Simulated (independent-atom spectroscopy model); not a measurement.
## KHg₂: calculated X-ray and electron spectroscopy data

Density 7.979 g/cm³ (from a cell in the Crystallography Open Database); formula mass 440 g/mol; mass fractions K 8.9 %, Hg 91.1 %.

**X-ray optical constants.** Computed refractive index n = 1 − δ + iβ (Henke tables, independent atoms, no near-edge structure). The attenuation length counts photoabsorption alone, and no critical angle is given where β exceeds 0.3 δ.

| hν (eV) | δ | β | attenuation length (μm) | critical angle (°) |
| --- | --- | --- | --- | --- |
| 91.84 | 4.231e-02 | 2.574e-02 | 0.0417 | – |
| 193 | 6.072e-03 | 3.406e-03 | 0.150 | – |
| 233 | 3.489e-03 | 3.801e-03 | 0.111 | – |
| 314 | 2.191e-03 | 4.730e-03 | 0.0664 | – |
| 1740 | 3.118e-04 | 7.404e-05 | 0.766 | 1.43 |
| 2520 | 1.405e-04 | 8.321e-05 | 0.471 | – |
| 2984.3 | 1.195e-04 | 5.440e-05 | 0.608 | – |
| 5414.7 | 4.408e-05 | 8.234e-06 | 2.21 | 0.538 |
| 6403.8 | 3.166e-05 | 4.536e-06 | 3.40 | 0.456 |
| 8047.8 | 1.994e-05 | 2.002e-06 | 6.12 | 0.362 |

The total electron density is 1.95 per Å³.

**X-ray fluorescence.** Calculated with the Sherman equation for a thick sample under monochromatic light: primary fluorescence only, ideal detector. Only a fixed set of main lines is modelled (Kα, Kβ; from Sc Lℓ, Lη, Lα, Lβ1-4,6,15, Lγ1-3; from Gd Mα and Mβ, which are rough), and Siegbahn partners within 80 eV are merged at their weighted mean. Lines under 1 keV or 0.3 % are left out.

Conditions: 12 keV photons, incidence 45°, take-off 45° from the surface.

```tsv
energy (keV)	assignment	relative intensity	depth (μm)
2.195	Hg Mα1,2	100.0	0.89
2.281	Hg Mβ	63.7	0.96
3.313	K Kα1,2	38.6	0.52
3.590	K Kβ1,3	5.1	0.60
```

The depth is the 1/e sampling depth of each line in this geometry.

**Photoelectron survey.** Simulated without chemical shifts from Dirac-Slater cross sections, dipole angular factors and TPP-2M paths; analyser transmission is flat. The TPP-2M gap parameter is set to 0, which shortens the paths if the solid is an insulator. Listed are full shells bound by more than 14 eV, with kinetic energy above 150 eV and area above 1 % of the strongest (a doublet is listed only if both partners pass the cuts on binding and kinetic energy, and then whole if its stronger partner passes 1 %); Auger lines and the 2s levels of N, O and F are left out, and shallow levels are bands in real solids.

Conditions: photon energy 1253.6 eV, 45° between source and analyser.

Peaks as binding energy (eV) (assignment, relative intensity): 18.3 (K 3p, 1.7), 34.8 (K 3s, 1.0), 64.5 (Hg 5p3/2, 8.4), 83.1 (Hg 5p1/2, 3.2), 99.9 (Hg 4f7/2, 100.0), 104.0 (Hg 4f5/2, 78.2), 127.0 (Hg 5s, 3.2), 294.6 (K 2p3/2, 10.3), 297.3 (K 2p1/2, 5.3), 358.8 (Hg 4d5/2, 75.3), 378.2 (Hg 4d3/2, 51.0), 378.6 (K 2s, 6.5), 576.6 (Hg 4p3/2, 29.2), 680.2 (Hg 4p1/2, 8.4), 802.2 (Hg 4s, 6.4).

**Electron mean free paths.** Calculated: TPP-2M for λ, Dirac partial waves of free atoms for elastic scattering, and the effective attenuation length L = λ(1 − 0.738 ω), ω being the single-scattering albedo. The TPP-2M gap parameter is set to 0, which shortens the paths if the solid is an insulator. Both formulas are extrapolated above 2 keV.

TPP-2M valence count per formula unit: 25; free-electron plasmon energy 19.4 eV.

```tsv
energy (eV)	inelastic λ (nm)	elastic (nm)	transport (nm)	albedo	attenuation length (nm)
500	1.15	0.892	3.65	0.240	0.948
700	1.46	1.08	4.38	0.250	1.19
868	1.71	1.21	5.16	0.249	1.39
1200	2.18	1.42	6.81	0.242	1.79
1400	2.45	1.54	7.87	0.238	2.02
3000	4.48	2.29	18.5	0.195	3.84
3360	4.91	2.44	21.4	0.187	4.24
8000	10.1	4.01	68.8	0.128	9.12
```
